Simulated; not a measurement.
How far is this InSb2 from the hull?

Computed with DFT PBE, scalar-relativistic, plane waves, PAW. All cells share a 420 eV cutoff and Γ-centred k meshes spaced at most about 0.3 Å⁻¹ (about 0.25 or finer for metals, 2π included). No spin polarisation.

Formation energies are uncorrected and refer to the elements' standard structures at the same level.

These are static total energies at zero pressure. These runs have no spin–orbit coupling, which can matter for Sb.

The competitors are the elements and 5 reference phases of this chemical system (from databases or known types: In2Sb, In3Sb, In5Sb3, InSb, InSb3), relaxed at the same level; other known phases may be missing.

The candidate was reached from: TbCo2 type (R-3m), changed on relaxing.

```xyz
6
Lattice="0.0000 4.5254 4.5254 4.5254 0.0000 4.5254 4.5254 4.5254 0.0000" Properties=species:S:1:pos:R:3 pbc="T T T"
In    6.7882    6.7882    6.7882
In    4.5254    4.5254    4.5254
Sb    3.3941    1.1314    3.3941
Sb    3.3941    3.3941    1.1314
Sb    1.1314    3.3941    3.3941
Sb    1.1314    1.1314    1.1314
```

Question: Is it stable, and against what?

Answer: Not stable. Its formation energy is 0.142 eV/atom. The lowest competing mixture at this composition is this:

```
phase      space group   source  share of atoms  ΔE_f (eV/atom)
   Sb                -  element          0.3333         -0.0015
 InSb  F-43m (No. 216)      COD          0.6667          -0.128
```

The lowest database cell of Sb (-0.0015) lies slightly below the reference, hence the non-zero entry.

The mixture lies at -0.086 eV/atom, and the candidate lies 0.23 eV/atom above it. The candidate matches no cell in the subsets of the Crystallography Open Database and the Materials Project at hand. A phase this far over the hull is unlikely to be made. It has the cubic Laves (C15) type.
